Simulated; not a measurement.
# Structure relaxation, ZrC

The start is a database structure of ZrC (Materials Project). A full variable-cell relaxation at zero pressure is run with PBE (plane waves to 420 eV, PAW, scalar-relativistic). First-step values are on the input's coarse k-mesh.

Input (later rounds restart from its end on a renewed k-mesh):
Input:
```yaml
crystal:
  lattice:
    - [0, 2.356435, 2.356435]
    - [2.356435, 0, 2.356435]
    - [2.356435, 2.356435, 0]
  atoms:
    - { symbol: Zr, position: [0, 0, 0] }
    - { symbol: C, position: [0.5, 0.5, 0.5] }
basis: { ecutwfc: 420, ecutrho_ratio: 4, xc_grid: 2, fft_grid_basis: typed }
kpoints: { mp_grid: { grid: [8, 8, 8] } }
hamiltonian:
  xc: pbe
  dispersion: none
  pseudopotentials: { kind: paw }
scf: { occupations: { method: fermi_dirac, width: 0.05 } }
relax: { f_tol: 0.01, max_steps: 100, cell: { stress_tol: 0.02 } }
output: { forces: true, stress: true }
```

- Outcome = The space group stays Fm-3m (No. 225) (the run could not lower it); the end is rock salt type, with 2 atoms in the primitive cell
- Energy released = under 0.01 eV/atom
- Band gap at the end = no gap (metallic)
- Optimiser moves = 2

Final values are on a 17×17×17 k-mesh of the relaxed cell. No spin polarisation in the result.

The run could not lose the symmetry of its start; a randomly shaken copy of 2 atoms returns to this structure.

All atoms sit on sites fixed by symmetry, so only the cell could relax.
